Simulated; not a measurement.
From formation energies to a reaction energy: Te5Mo

All numbers below come from DFT PBE, scalar-relativistic, plane waves, PAW. All cells share a 420 eV cutoff and Γ-centred k meshes spaced at most about 0.3 Å⁻¹ (about 0.25 or finer for metals, 2π included). No spin polarisation.

Formation energies are uncorrected and refer to the elements' standard structures at the same level.

All energies are static (0 K, no zero-point motion). No dispersion correction is applied, so the spacing and binding between layers, chains or molecules are poorly described (Te5Mo P4/mmm, Te2Mo P6_3/mmc). Spin–orbit coupling, which can matter for Te, is left out. The reference form of Te is held partly by dispersion forces, which this level lacks.

A trial structure of Te5Mo (reached from: random cell; relaxed: space group P4/mmm (No. 123), a = 8.262 Å, c = 3.142 Å) has a formation energy of 0.322 eV/atom. At its composition the lowest mixture among the elements and 2 reference phases computed alike (others may be missing) consists of these:

```json
{"phase": "Te (solid)", "source": "element", "ΔE_f (eV/atom)": "0.000"}
{"phase": "Te2Mo (P6_3/mmc)", "source": "Materials Project", "ΔE_f (eV/atom)": "-0.267"}
```

Q: Write the balanced decomposition and find its energy per atom, per formula unit and per mole of formula units.

A: Balancing Te and Mo gives Te5Mo → 3 Te + Te2Mo. The left side holds 6 atoms, and the products take 3/6 (Te) and 3/6 (Te2Mo) of them. The mixture therefore lies at 3/6 × (0.000) + 3/6 × (-0.267) = -0.134 eV/atom. The reaction energy is -0.134 − (0.322) = -0.456 eV/atom. Times 6 atoms that is -2.736 eV per Te5Mo, and times 96.485 it is -264 kJ per mole of Te5Mo. Decomposition is downhill, so the trial structure is unstable against this mixture.
